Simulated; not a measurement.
Property card for SnF₂

Theory: DFT PBE, scalar-relativistic, plane waves, PAW.

Plane waves to 420 eV, a k mesh through Γ of 6×4×4 on the computed 12-atom cell and Gaussian smearing (0.02 eV); no spin polarisation.

The structure is relaxed at this level of theory with its symmetry kept, and needn't be the ground state of this composition.

```xyz
12
Lattice="4.4506 0.1502 0.0701 1.3305 7.6442 0.0603 2.1733 1.3531 7.5706" Properties=species:S:1:pos:R:3 pbc="T T T"
Sn    3.3772    4.4327    1.3695
Sn    5.9910    8.1592    3.2178
Sn    3.8452    8.2832    6.4370
Sn    4.6165    4.3801    4.9523
F     3.2285    3.1995    5.9263
F     3.7581    6.1480    6.1322
F     4.5025    2.6105    3.2887
F     3.1581    6.4289    0.5650
F     3.1775    5.0993    3.4441
F     5.7648    8.0368    5.3679
F     3.5791    8.3090    3.9105
F     5.3886    5.0865    1.7156
```

| Property | Result |
| --- | --- |
| Space group | P1 (No. 1) |
| Volume per atom | 21.22 Å³ |
| Formation energy from the elements' standard states (uncorrected) | -2.241 eV/atom |
| Kohn–Sham band gap | 3.48 eV |
| Orbital (Löwdin) character of the top 1 eV of the valence band | Sn 5s 44 %, F 2p 40 %, Sn 5p 15 % |
| Orbital (Löwdin) character of the lowest 1 eV of the conduction band | Sn 5p 80 %, F 2p 9 % |

The cell was found from a structure generator's guess, not taken from experiment. Kohn–Sham gaps at this level usually fall short of measured ones. Löwdin shares on free-atom orbitals overweight diffuse shells in the empty bands.

Wall time of the runs with 12 atoms in the input, where recorded: PBE single point, 3.3 min; PBE cell relaxation, 10 min. They ran on 4 threads of Intel Xeon Platinum 8259CL (Skylake/Cascade Lake). Launch command: `dft run input.yaml --threads 4 --pin off --max-ram 8192MiB --backend cpu --events-out ev --progress --plain --runs-dir out`. Each time covers all that its run computed. The hosts were shared, so the times are rough. The program was a development build.
